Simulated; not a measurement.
According to DFT-PBE+D3(BJ) with PAW potentials, PbS in the orthorhombic phase (Cmcm; Pb on 4c, S on 4c) relaxes to a = 4.112 Å, b = 11.626 Å, c = 4.268 Å. Pb has 5 nearest neighbours from 2.70 Å (square pyramidal); S has 5 nearest neighbours from 2.70 Å (square pyramidal). Its formation energy from the elements is -0.56 eV/atom, with no fitted shifts.

The Kohn–Sham gap is 1.05 eV (smallest direct gap 1.06 eV). The screened hybrid HSE06 puts the gap at 1.59 eV. Gap from PBE+D3(BJ) with spin–orbit coupling: 0.69 eV. Electrons at the band edge weigh 0.15, 0.15, 0.22 mₑ (principal values). The hole mass is 0.12, 0.17, 1.1 mₑ (principal values).

Without the LO–TO term the highest mode at Γ lies at 209 cm⁻¹. Bader charges are Pb +0.96, S -0.96 e.

The first step of the workflow began from a Materials Project structure, measured or hypothetical; the Crystallography Open Database copy checked does not list it. It is not the phase usual at ambient conditions (space group No. 225). The cell was relaxed with PBE+D3(BJ) under the symmetry of its start; of distortions, only those at the zone centre were tested. The references are the lowest solids computed at this level, not always the standard phases. Scalar-relativistic: spin–orbit coupling is off unless named, which matters more the heavier the elements.

Potentials: the later of the program's two PAW sets.
